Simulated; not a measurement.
### Question
Be2B (fluorite or antifluorite type, Fm-3m) is relaxed with DFT-LDA with PAW potentials. What lattice parameters of the conventional cell result?

### Answer
a = 4.506 Å.

### Question
Is it a metal or does it have a gap at this level?

### Answer
No gap at this level.

The workflow started from an entry of the Crystallography Open Database (COD). Its standing as an ambient phase is unchecked. The cell was relaxed with LDA under the symmetry of its start; phonons on a q-mesh show no instability.

Potentials: the later of the program's two PAW sets.
